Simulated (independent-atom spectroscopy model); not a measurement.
Mg₂VIn₃S₈: photoelectron survey

Material: Mg₂VIn₃S₈, density 3.743 g/cm³ (from a DFT-relaxed cell). Simulated survey. Each area is atoms × Dirac-Hartree-Slater cross section × dipole angular factor (unpolarised light) × TPP-2M mean free path, with flat transmission and tabulated elemental binding energies, so there are no chemical shifts. The TPP-2M gap parameter is set to 0, which shortens the paths if the solid is an insulator. At this photon energy non-dipole terms are ignored and TPP-2M is extrapolated. Listed are full shells bound by more than 14 eV, with kinetic energy above 150 eV and area above 1 % of the strongest (a doublet is listed only if both partners pass the cuts on binding and kinetic energy, and then whole if its stronger partner passes 1 %); Auger lines and the 2s levels of N, O and F are left out, and shallow levels are bands in real solids.

Input settings:

```yaml
task: "xps"
elements: ["Mg", "V", "In", "S"]
counts: [2, 1, 3, 8]
density: 3.743   # g/cm^3
photon_energy: 9251.7   # eV
source_analyser_angle: 90   # deg
valence_electrons: 66
tpp_gap_parameter: 0.0   # eV
```

Conditions: photon energy 9251.7 eV, 90° between source and analyser.

| binding energy (eV) | assignment | relative intensity |
| --- | --- | --- |
| 73.5 | In 4p | 6.5 |
| 122.9 | In 4s | 4.6 |
| 230.9 | S 2s | 8.3 |
| 443.9 | In 3d5/2 | 4.3 |
| 451.4 | In 3d3/2 | 3.2 |
| 626.7 | V 2s | 4.0 |
| 665.3 | In 3p3/2 | 22.6 |
| 703.2 | In 3p1/2 | 12.9 |
| 827.2 | In 3s | 21.2 |
| 1303.0 | Mg 1s | 8.9 |
| 2472.0 | S 1s | 97.2 |
| 3730.0 | In 2p3/2 | 100.0 |
| 3938.0 | In 2p1/2 | 56.0 |
| 4238.0 | In 2s | 69.1 |
| 5465.0 | V 1s | 27.9 |

Task: How do the shares of the listed intensity compare with the atomic fractions?

Result: In: 67.2 % of the intensity, 21.4 % of the atoms; S: 23.6 % of the intensity, 57.1 % of the atoms; V: 7.1 % of the intensity, 7.1 % of the atoms; Mg: 2.0 % of the intensity, 14.3 % of the atoms. Subshell cross sections and mean free paths differ from peak to peak.
